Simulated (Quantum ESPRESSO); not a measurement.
```yaml
crystal:
  lattice:
    - [0.00000, 4.04258, 4.04258]
    - [4.04258, 0.00000, 4.04258]
    - [4.04258, 4.04258, 0.00000]
  atoms:
    - { symbol: Sr, position: [0.25000, 0.25000, 0.25000] }
    - { symbol: Sr, position: [0.75000, 0.75000, 0.75000] }
    - { symbol: Hf, position: [0.00000, 0.00000, 0.00000] }
    - { symbol: Ti, position: [0.50000, 0.50000, 0.50000] }
    - { symbol: O, position: [0.74406, 0.25594, 0.25594] }
    - { symbol: O, position: [0.25594, 0.74406, 0.74406] }
    - { symbol: O, position: [0.25594, 0.74406, 0.25594] }
    - { symbol: O, position: [0.74406, 0.25594, 0.74406] }
    - { symbol: O, position: [0.25594, 0.25594, 0.74406] }
    - { symbol: O, position: [0.74406, 0.74406, 0.25594] }
```
The geometry is a computed Materials Project entry, not a measured one. It is Sr2HfTiO6 in Fm-3m; whether this form has been observed was not checked. Stability against distortions was not tested. The run has no spin polarisation.

With PBE (a modified build of Quantum ESPRESSO; gradients by PAW reconstruction on its ground state; JTH PAW datasets, 22.5 Ha):

```json
[
 {"quantity": "Vzz O (a.u.)", "PBE": "0.004"}
]
```

Cores are frozen.

Question: What does the LDA, on its own JTH datasets and the same geometry, give?

Answer: 
```csv
quantity,LDA,LDA − PBE
Vzz O (a.u.),-0.033,-0.036
```

As single numbers, gradients under 0.02 a.u. lie near what cutoff and mesh leave (some 0.003 a.u. in our sweeps).
